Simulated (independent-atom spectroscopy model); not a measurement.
## Ion backscattering of Sm₃GaNiS₇

Material: Sm₃GaNiS₇, density 5.244 g/cm³ (from a DFT-relaxed cell). Calculated for a thin film: kinematic factor at the mean atomic weight, Rutherford cross section in the laboratory frame with L'Ecuyer screening, area = atoms × cross section. Energy loss, isotope splitting and nuclear resonances are left out, resolution is ideal, and atoms about as light as the ion give no peak.

Conditions: 1 MeV ⁴He ions, scattering angle 170°.

```tsv
energy (keV)	assignment	relative intensity	kinematic factor	cross section (b/sr)
608	S	15.4	0.6076	1.30
763	Ni	6.9	0.7625	4.05
796	Ga	8.4	0.7960	4.97
900	Sm	100.0	0.8997	19.7
```
